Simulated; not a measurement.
# A decomposition energy, worked out: Ba2MgCu2

All numbers below come from DFT PBE, scalar-relativistic, plane waves, PAW. All cells share a 420 eV cutoff and Γ-centred k meshes spaced at most about 0.3 Å⁻¹ (about 0.25 or finer for metals, 2π included). No spin polarisation.

Formation energies are uncorrected and refer to the elements' standard structures at the same level.

Temperature and zero-point effects are left out.

A trial structure of Ba2MgCu2 (reached from: random cell; relaxed: space group P3m1 (No. 156), a = 4.043 Å, c = 12.265 Å) has a formation energy of 0.325 eV/atom. At its composition the lowest mixture among the elements and 14 reference phases computed alike (others may be missing) consists of these:

| phase | source | ΔE_f (eV/atom) |
| --- | --- | --- |
| BaCu (P6_3/mmc) | Materials Project | -0.084 |
| BaMg2 (P6_3/mmc) | COD | -0.096 |
| MgCu2 (Fd-3m) | Materials Project | -0.149 |

Q: Write the balanced decomposition and find its energy per atom, per formula unit and per mole of formula units.

A: Balancing Ba, Mg and Cu gives 5 Ba2MgCu2 → 8 BaCu + 2 BaMg2 + MgCu2. The left side holds 25 atoms, and the products take 16/25 (BaCu), 6/25 (BaMg2) and 3/25 (MgCu2) of them. The mixture therefore lies at 16/25 × (-0.084) + 6/25 × (-0.096) + 3/25 × (-0.149) = -0.095 eV/atom. The reaction energy is -0.095 − (0.325) = -0.420 eV/atom. Times 5 atoms that is -2.100 eV per Ba2MgCu2, and times 96.485 it is -203 kJ per mole of Ba2MgCu2. Decomposition is downhill, so the trial structure is unstable against this mixture.
